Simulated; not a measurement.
## AcSi (rocksalt structure)

Level of theory: DFT, PBEsol, scalar-relativistic, no spin polarisation; plane waves to 600 eV with PAW datasets, Γ-centred 8×8×8 mesh, 0.05 eV Gaussian smearing; PAW files: the program's generated set soft_2.

```yaml
crystal:
  lattice:
    - [0.00000, 3.18812, 3.18812]
    - [3.18812, 0.00000, 3.18812]
    - [3.18812, 3.18812, 0.00000]
  atoms:
    - { symbol: Ac, position: [0.50000, 0.50000, 0.50000] }
    - { symbol: Si, position: [0.00000, 0.00000, 0.00000] }
```

The cell came from substitution into a structure type; whether the compound takes it is for experiment to say.

Q: Which orbitals carry the states at the Fermi level, and how many states are there?

A: Within 0.1 eV of it: Si 3p 48 %, Ac 6d 42 % (shares among the projected shells). The Fermi level sits on a steep edge: the density of states is 4.0, 2.7 and 2.0 states/eV per cell at −0.1, 0 and +0.1 eV.

Density of states (tetrahedra, averaged over 0.4 eV; states/eV per cell of 2 atoms; energy in eV from the Fermi level; projections on Löwdin-orthogonalised atomic orbitals, summed over sites):

```
    E  total  Ac 6d  Si 3p  Ac 5f  Si 3s  Ac 7s
-6.45   0.65   0.11   0.01   0.01   0.35   0.14
-6.05   2.07   0.51   0.02   0.06   1.20   0.18
-5.65   1.82   0.35   0.01   0.10   1.16   0.08
-5.25   0.25   0.02   0.00   0.02   0.18   0.01
-4.85   0.00   0.00   0.00   0.00   0.00   0.00
-4.45   0.00   0.00   0.00   0.00   0.00   0.00
-4.05   0.00   0.00   0.00   0.00   0.00   0.00
-3.65   0.00   0.00   0.00   0.00   0.00   0.00
-3.25   0.00   0.00   0.00   0.00   0.00   0.00
-2.85   0.00   0.00   0.00   0.00   0.00   0.00
-2.45   0.30   0.10   0.13   0.01   0.00   0.05
-2.05   0.96   0.29   0.44   0.04   0.02   0.13
-1.65   1.39   0.39   0.67   0.07   0.03   0.18
-1.25   1.25   0.31   0.63   0.08   0.02   0.15
-0.85   0.98   0.32   0.51   0.05   0.02   0.06
-0.45   4.54   1.77   2.41   0.14   0.04   0.02
-0.05   3.96   1.59   1.97   0.18   0.02   0.01
 0.35   1.23   0.39   0.65   0.14   0.01   0.00
 0.75   0.49   0.11   0.28   0.08   0.00   0.00
 1.15   0.54   0.22   0.21   0.09   0.00   0.00
 1.55   0.79   0.43   0.18   0.13   0.01   0.01
 1.95   1.10   0.66   0.17   0.20   0.01   0.02
 2.35   1.29   0.75   0.16   0.29   0.01   0.03
 2.75   1.48   0.84   0.14   0.38   0.01   0.04
 3.15   1.38   0.80   0.08   0.36   0.01   0.03
 3.55   1.89   1.08   0.11   0.51   0.02   0.05
 3.95   2.34   1.19   0.11   0.75   0.04   0.08
```

The calculation's cell holds 25 valence electrons, an odd number. Without magnetic order each band takes two, so one stays part-filled and the crystal must be a metal.

No spin–orbit coupling, a notable omission for heavy elements. Spin polarisation wasn't tried.

Time and hardware: the PBEsol single point behind this (2 atoms in its input) took 4.1 s of wall time on 4 threads of Arm Neoverse V2, with a peak memory of 0.54 GiB. The command was `dft run input.yaml --threads 4 --pin off --max-ram 4096MiB --backend cpu --events-out ev --progress --plain --runs-dir out`. The host was shared, so the time is rough. The program was a development build.
